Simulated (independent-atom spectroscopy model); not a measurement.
Calculated for a thin film: kinematic factor at the mean atomic weight, Rutherford cross section in the laboratory frame with L'Ecuyer screening, area = atoms × cross section. Energy loss, isotope splitting and nuclear resonances are left out, resolution is ideal, and atoms about as light as the ion give no peak. Conditions: 2 MeV ⁷Li ions, scattering angle 170°.

Question: Every element of the compound shows at least one peak. Which elements are present, and in what ratio?

```
energy (keV)  relative intensity
         726                23.2
        1242                50.9
        1461               100.0
```

In this model the signal per atom, relative to the largest, is 0.116 for the peak at 726, 0.509 for the peak at 1242, 1.00 for the peak at 1461.

Answer: YSi₂Ni. Assignments: 726 Si, 1242 Ni, 1461 Y. Intensity over signal per atom gives Si 23.2/0.116 ≈ 200, Ni 50.9/0.509 ≈ 100, Y 100.0/1.00 ≈ 100, in the ratio 2 : 1 : 1.
